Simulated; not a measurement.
TiPbO3:
```xyz
5
Lattice="3.9665 0.0000 0.0000 0.0000 3.9665 0.0000 0.0000 0.0000 3.9665" Properties=species:S:1:pos:R:3 pbc="T T T"
Pb     0.0000     0.0000     0.0000
Ti     1.9832     1.9832     1.9832
O      0.0000     1.9832     1.9832
O      1.9832     0.0000     1.9832
O      1.9832     1.9832     0.0000
```

Relaxed with PBE. Special points in fractions of this cell's reciprocal vectors: Γ (0.000, 0.000, 0.000); X (0.000, 0.500, 0.000); M (0.500, 0.500, 0.000); R (0.500, 0.500, 0.500).

### Question
List the band energies nearest the valence-band maximum at these points for the unnamed program at the PBE level (PAW).

### Answer
In eV from the valence-band maximum; about four levels below and three above (degenerate sets whole), none deeper than 8.9 eV; points with the same levels are listed once.

```tsv
k	below	above
Γ	-1.43 -1.43 -1.43 -0.95 -0.95 -0.95	1.66 1.66 1.66
X	-1.66 -0.93 -0.93 0.00	1.66 2.76 3.27 3.27
M	-2.57 -2.57 -2.06 -1.52 -0.29	3.29 3.29 3.94
R	-4.30 -4.30 -0.33 -0.33 -0.33	3.60 3.60 3.60
```

Space group Pm-3m (cubic perovskite). This is a known high-temperature phase of the composition, computed here at zero pressure and temperature. The PBE relaxation kept the symmetry of its start. At this level the phase is dynamically unstable (imaginary phonons). No spin polarisation was allowed. Spin–orbit coupling is left out wherever it is not named.

Potentials: the later of the program's two PAW sets.
